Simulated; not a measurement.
**NiPtF6: the lowest state among those tried**

We look at NiPtF6: the coordinates of a database entry, unrelaxed (space group R-3), with 8 atoms per cell. Forces or pressure are large there, so the entry is far from the computed equilibrium and may be faulty or of a sample under other conditions. Source: COD entry 1536617; it may be a high-temperature, high-pressure or metastable form.

```
Ni F Pt
1.0
     2.46500    1.42317    4.56000
    -2.46500    1.42317    4.56000
     0.00000   -2.84634    4.56000
Ni F Pt
1 6 1
Direct
  0.50000 0.50000 0.50000
  0.11800 0.37300 0.75800
  0.37300 0.75800 0.11800
  0.75800 0.11800 0.37300
  0.88200 0.62700 0.24200
  0.62700 0.24200 0.88200
  0.24200 0.88200 0.62700
  0.00000 0.00000 0.00000
```

Atoms are numbered from 1 in the order listed.

Method: development build ahead of 0.2.0, DFT, PBE, PAW, plane waves, scalar-relativistic.

```yaml
Plane-wave_cutoff: 420 eV
k-point_mesh: 5×5×5 (Γ-centred)
Occupations: Gaussian smearing, 0.05 eV
Valence_electrons: 78
```

Site moments are integrals over atomic spheres and don't add up to the total.

A semilocal functional without U tends to delocalise d and f electrons, and can give a metal where the real compound is an insulator. Gaps of semilocal functionals run low against measured ones. With one magnetic atom in the cell its copies can only be parallel; orders in a larger cell may lie lower.

Orders that need a larger cell or non-collinear spins weren't tried.

The standard search can try other orders and fillings too, with no guarantee of the lowest state. With a search on, the program may also reshape the start on open shells.

Predict the lowest-energy solution among 11 converged runs.

Spin-polarised, site moments Ni1 1.59 μB, total 2.00 μB per cell, a gap of 1.13 eV on the k-mesh.

By how much does the spin-unpolarised solution lie above it?

131 meV/atom (1.05 eV per cell); the unpolarised solution has no gap on the mesh and a pressure of 14.8 GPa against 14.9 GPa.

Launched as:
```sh
dft run input.yaml --threads 2 --pin off --max-ram 5120MiB --backend cpu --events-out ev --progress --plain --runs-dir out
```

Machine: 2 threads of Intel(R) Xeon(R) Processor @ 2.50GHz (Skylake/Cascade Lake) (shared host).

About how long does the run “the moments in brackets, standard search for lower states [Ni1 2.00 μB]” take there, and how much memory does it need?

23 s, 0.53 GiB (12 iterations, 23 k-points after symmetry).
